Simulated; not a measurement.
CdGaInO4:
```yaml
crystal:
  lattice:
    - [3.40089, 0.00000, 0.00000]
    - [-1.70044, 2.94526, 0.00000]
    - [0.00000, 0.00000, 41.00000]
  atoms:
    - { symbol: O, position: [0.00000, 0.00000, 0.59171] }
    - { symbol: Ga, position: [0.33333, 0.66667, 0.41945] }
    - { symbol: O, position: [0.33333, 0.66667, 0.46487] }
    - { symbol: Cd, position: [0.66667, 0.33333, 0.57774] }
    - { symbol: O, position: [0.66667, 0.33333, 0.51719] }
    - { symbol: In, position: [0.00000, 0.00000, 0.49497] }
    - { symbol: O, position: [0.00000, 0.00000, 0.40829] }
```
The layer is periodic in x and y and isolated along z.

Relaxed with PBE.

### Question
All from the unnamed program at the PBE level (PAW), unless another level is named. Give the electronic character.

### Answer
metallic.

### Question
And the work function?

### Answer
6.83 from the upper, 4.24 eV from the lower vacuum level.

### Question
Next, the gap with spin–orbit coupling?

### Answer
none.

Space group P3m1 (InGaZnO4 single slab-type). The layer was typed in or built on a layer type; whether it exists free-standing was not checked. The PBE relaxation kept the symmetry of its start; its stability against distortions is not shown here. Spin–orbit coupling is left out wherever it is not named.

Potentials: the later of the program's two PAW sets.
